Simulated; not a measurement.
For a unipolar power switch, ε μ E_c³ measures how low the resistance can be at a given blocking voltage.

3C-SiC serves as the reference. Neither breakdown field nor mobility is computed. Assumed: E_c ∝ E_g^2 for all rows (empirical fits give about 2 for indirect and 2.5 for direct gaps), and one scattering time for all, so μ ∝ 1/m.

Where the numbers come from: gap: HSE06, on its own or a semilocal cell; ε₀: r²SCAN, linear response, mean over directions (which differ by under 30 %); electron mass: r²SCAN, band-edge curvature, harmonic mean of principal masses; conduction minimum: r²SCAN, band path. The HSE06 gaps are on its own cell throughout.

Started from generated or typed cells, with no claim that the phase is known: 4H-ZnO. Runs started from generated or typed cells of the structure named: 3C-SiC. Spin–orbit coupling is left out unless named.

Model: E_c/E_c,ref = (E_g/E_g,ref)^2; μ/μ_ref = m_ref/m; figure = (ε/ε_ref)(μ/μ_ref)(E_c/E_c,ref)³; hydrogenic donor depth = 13606 meV × m/ε₀².

```tsv
crystal	E_g (eV)	ε₀ (static)	electron mass (mₑ)	conduction minimum	E_c (relative)	μ (relative)	Baliga figure (relative)	donor depth (meV)
4H-SiC	3.15	9.96	0.34	M ×3	(withheld)	(withheld)	(withheld)	(withheld)
4H-ZnS	3.32	8.47	0.19	Γ	(withheld)	(withheld)	(withheld)	(withheld)
4H-ZnO	2.44	9.18	0.18	Γ	1.208	1.611	2.7	29
3C-SiC, reference	2.22	9.80	0.29	X ×3	1.000	1.000	1.00	41
```

Question: Fill in the missing entries.

Answer: 
- 4H-ZnS: E_c ratio = (3.32/2.22)^2 = 2.24; μ ratio = 0.29/0.19 = 1.526; relative Baliga figure: (8.47/9.80) × 1.526 × 2.24³ = 14.8; donor depth: 13606 × 0.19/8.47² = 36 meV.
- 4H-SiC: E_c ratio = (3.15/2.22)^2 = 2.01; μ ratio = 0.29/0.34 = 0.853; relative Baliga figure: (9.96/9.80) × 0.853 × 2.01³ = 7.0; donor depth: 13606 × 0.34/9.96² = 47 meV.

Ranking by relative Baliga figure, highest first: 4H-ZnS (14.8 ×/÷ 1.85) ≈ 4H-SiC (7.0 ×/÷ 1.85), 4H-ZnO (2.7 ×/÷ 1.85), 3C-SiC (1.00 ×/÷ 1.85). The ×/÷ follows from allowances picked for this note (gap 10 %, ε₀ 8 %, electron mass 12 %), carried to first order in the logarithm and added in quadrature, each row's own inputs moving alone; ≈ joins neighbours closer than their two factors, as logarithms, added in quadrature. For ZnO the gap allowance is too small: HSE06 is known to put its gap below measurement by much more than 10 %, so the figure of 4H-ZnO is too low and its place behind 4H-ZnS and 4H-SiC is not safe. On this figure 3 of 3 candidates do clearly better than the reference.

The figure goes as the gap to the power 6.0, so a 10 % error in one gap moves it by a factor of about 1.8. Polar-phonon scattering, which differs widely, heat removal and real dopants are outside it. The donor depth supposes one isotropic valley, so it is rough where the minimum lies away from Γ. HSE06 gaps come from coarse meshes and special points. Where several phases of a formula are at hand, those over 0.1 eV/atom above the lowest were not drawn (by r²SCAN where it compared them, else by the largest value; a layered or molecular lowest phase counts only with a dispersion term); other phases could lie lower still. Crystals of Pb, Bi, Tl or Hg, those whose gap spin–orbit coupling moves by over 0.3 eV, and those of Te, I or Sb with no such test at hand were not drawn. The rows are a sample and no shortlist: familiar crystals first, some related and some not, whatever their agreement with measurement; tables with many equal figures were not kept. Limits of the draw: gap of 1 to 6.3 eV, mass under 1.2 mₑ, ε₀ under 60; no halides, hydrides or alkali compounds, which lie outside the field law; for ε, a gap over 0.5 eV at its level, values under 300, no layered crystals; for masses, a gap over 0.6 eV at their level; no unfamiliar magnets, and cubic perovskites only if shown or known to be stable. As a rule kept out of such tables: 4f compounds, open-shell compounds run without a Hubbard term, cells found unstable in the tests at hand, cells close to a higher symmetry, and runs set to a pressure or over 12 % in volume from the crystal's fullest run.
